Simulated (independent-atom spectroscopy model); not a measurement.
Simulated: specular X-ray reflectivity by Parratt recursion with Névot-Croce roughness and Henke factors; no beam divergence or background; θ is the grazing angle of incidence, not 2θ. Photon energy 8047.8 eV (λ = 1.5406 Å).

Question: A film of Co lies on Si (density 2.33 g/cm³, roughness 0.59 nm). What thickness, density and surface roughness give this curve?

(θ (°), log₁₀ R): (0.090, -0.03), (0.130, -0.05), (0.170, -0.06), (0.210, -0.08), (0.250, -0.11), (0.290, -0.15), (0.330, -0.21), (0.370, -0.35), (0.410, -0.76), (0.450, -0.95), (0.490, -1.45), (0.530, -1.54), (0.570, -1.56), (0.610, -2.19), (0.650, -2.10), (0.690, -1.98), (0.730, -2.47), (0.770, -2.84), (0.810, -2.40), (0.850, -2.57), (0.890, -3.40), (0.930, -3.05), (0.970, -2.80), (1.010, -3.16), (1.050, -4.13), (1.090, -3.32), (1.130, -3.21), (1.170, -3.73), (1.210, -4.53), (1.250, -3.64), (1.290, -3.62), (1.330, -4.28), (1.370, -4.79), (1.410, -3.98), (1.450, -4.03), (1.490, -4.81), (1.530, -5.05), (1.570, -4.34), (1.610, -4.43), (1.650, -5.30)

Answer: The curve was made with thickness 27.2 nm, density 8.43 g/cm³ and roughness 0.76 nm. In a fit the fringe spacing fixes the thickness, the fringe contrast, and the critical angle where the film's is the higher one, the density, and the decay at high angle the roughness. Three successive clear minima on this grid, from 1.21° to 1.53°, give λ/(2Δsin θ) ≈ 28 nm without a refraction correction.
